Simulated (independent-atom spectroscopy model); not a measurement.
# X-ray reflectivity of ZrO₂ / MoSe₂ / WO₃ / SiO₂

Model calculation of the specular X-ray reflectivity by Parratt recursion with Névot-Croce roughness and Henke factors; no beam divergence or background; θ is the grazing angle of incidence, not 2θ. Photon energy 10000 eV; layers from the top.

```csv
layer,density (g/cm³),thickness (nm),roughness of its top (nm)
ZrO₂,5.56,2.38,0.31
MoSe₂,6.44,13.8,0.4
WO₃,6.87,11.1,0.39
SiO₂,2.2,substrate,0.14
```

(θ (°), log₁₀ R): (0.080, -0.01), (0.110, -0.01), (0.140, -0.02), (0.170, -0.02), (0.200, -0.03), (0.230, -0.05), (0.260, -0.10), (0.290, -0.63), (0.320, -0.90), (0.350, -1.18), (0.380, -2.12), (0.410, -1.45), (0.440, -1.62), (0.470, -2.62), (0.500, -2.24), (0.530, -1.99), (0.560, -2.37), (0.590, -3.32), (0.620, -2.51), (0.650, -2.40), (0.680, -2.86), (0.710, -3.91), (0.740, -2.86), (0.770, -2.73), (0.800, -3.15), (0.830, -4.17), (0.860, -3.21), (0.890, -3.03), (0.920, -3.41), (0.950, -4.58), (0.980, -3.47), (1.010, -3.22), (1.040, -3.48), (1.070, -4.58), (1.100, -3.88), (1.130, -3.48), (1.160, -3.63), (1.190, -4.47), (1.220, -4.21), (1.250, -3.68), (1.280, -3.72), (1.310, -4.34), (1.340, -4.80), (1.370, -3.95), (1.400, -3.85), (1.430, -4.25), (1.460, -5.34), (1.490, -4.28), (1.520, -4.03), (1.550, -4.29), (1.580, -5.47), (1.610, -4.65), (1.640, -4.21), (1.670, -4.31), (1.700, -5.05), (1.730, -5.27), (1.760, -4.49), (1.790, -4.44), (1.820, -4.94), (1.850, -6.09)

The reflectivity stays below one half from 0.29° on. Away from its ends the grid shows 12 minima deeper than 0.02 in log₁₀ R, and log₁₀ R is -6.1 at 1.85°.
